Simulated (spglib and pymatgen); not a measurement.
**Cs₂AgBiBr₆: one structure**

```
Cs2AgBiBr6
1.0
    0.00000     5.74415     5.74415
    5.74415     0.00000     5.74415
    5.74415     5.74415     0.00000
Cs Ag Bi Br
2 1 1 6
Direct
  0.75000   0.75000   0.75000
  0.25000   0.25000   0.25000
  0.50000   0.50000   0.50000
  0.00000   0.00000   0.00000
  0.74919   0.25081   0.25081
  0.25081   0.74919   0.74919
  0.25081   0.74919   0.25081
  0.74919   0.25081   0.74919
  0.25081   0.25081   0.74919
  0.74919   0.74919   0.25081
```

Problem. Give the reciprocal lattice vectors (with 2π) and the volume of the Brillouin zone.

Solution. rows in 1/Å:
```
-0.5469   0.5469   0.5469
 0.5469  -0.5469   0.5469
 0.5469   0.5469  -0.5469
```

Zone volume 0.6544 Å⁻³.

Problem. Reduce the Γ-centred 8×8×8 Monkhorst–Pack mesh by symmetry and time reversal: how many points are left?

Solution. 29 of 512.

The structure is the DFT-relaxed one (GGA, GGA+U or r2SCAN) of Materials Project entry mp-1078250. Analysis: spglib and pymatgen, 0.01 Å.
